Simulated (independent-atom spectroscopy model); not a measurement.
# X-ray reflectivity of HfO₂ / MgO

Model calculation of the specular X-ray reflectivity by Parratt recursion with Névot-Croce roughness and Henke factors; no beam divergence or background; θ is the grazing angle of incidence, not 2θ. Photon energy 8047.8 eV; layers from the top.

```
layer  density (g/cm³)  thickness (nm)  roughness of its top (nm)
 HfO₂             9.48             7.2                       0.97
  MgO             3.58       substrate                        0.5
```

| θ (°) | log₁₀ R |
| --- | --- |
| 0.1 | -0.02 |
| 0.15 | -0.03 |
| 0.2 | -0.04 |
| 0.25 | -0.06 |
| 0.3 | -0.17 |
| 0.35 | -0.31 |
| 0.4 | -0.49 |
| 0.45 | -0.71 |
| 0.5 | -0.98 |
| 0.55 | -1.32 |
| 0.6 | -1.74 |
| 0.65 | -2.28 |
| 0.7 | -3.06 |
| 0.75 | -3.55 |
| 0.8 | -3.06 |
| 0.85 | -2.83 |
| 0.9 | -2.77 |
| 0.95 | -2.81 |
| 1 | -2.92 |
| 1.05 | -3.09 |
| 1.1 | -3.33 |
| 1.15 | -3.65 |
| 1.2 | -4.09 |
| 1.25 | -4.70 |
| 1.3 | -5.03 |
| 1.35 | -4.68 |
| 1.4 | -4.44 |
| 1.45 | -4.33 |
| 1.5 | -4.32 |
| 1.55 | -4.38 |
| 1.6 | -4.48 |
| 1.65 | -4.63 |
| 1.7 | -4.81 |
| 1.75 | -5.01 |
| 1.8 | -5.21 |
| 1.85 | -5.35 |
| 1.9 | -5.43 |
| 1.95 | -5.46 |
| 2 | -5.48 |
| 2.05 | -5.52 |
| 2.1 | -5.58 |
| 2.15 | -5.65 |
| 2.2 | -5.74 |
| 2.25 | -5.85 |
| 2.3 | -5.96 |
| 2.35 | -6.07 |
| 2.4 | -6.18 |
| 2.45 | -6.27 |
| 2.5 | -6.36 |
| 2.55 | -6.44 |

The reflectivity stays below one half from 0.35° on. Away from its ends the grid shows 2 minima deeper than 0.02 in log₁₀ R, and log₁₀ R is -6.4 at 2.55°.
